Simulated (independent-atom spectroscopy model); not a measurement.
**Angle-resolved photoemission from 12 nm Nb₂O₅ on SiC**

Simulated: angle-resolved photoelectron peak ratio of a uniform film on a substrate, with effective attenuation lengths from TPP-2M inelastic mean free paths (nominal band gaps) corrected for elastic scattering by the single-scattering albedo, Dirac-Hartree-Slater cross sections, magic-angle geometry in the dipole approximation. Angles are from the surface normal. Film Nb₂O₅ (4.24 g/cm³) on SiC (3.21 g/cm³), photon energy 9251.7 eV, peaks Nb 2p3/2 (film) and Si 1s (substrate).

Attenuation lengths: 9.43 nm for the film peak in the film, 10.1 nm for the substrate peak in the film and 11.2 nm in the substrate.

The ratio is R = R∞·[1 − exp(−d/(L_f cos θ))]/exp(−d/(L_s cos θ)), with L_f and L_s the first two lengths and R∞ = 0.9083 the ratio of the bulk signals, which holds the third.

```
emission angle (°)  film/substrate ratio
                 0                  2.15
                10                  2.21
                20                  2.39
                30                  2.77
                40                  3.49
                45                  4.09
                50                  5.00
                55                  6.46
```
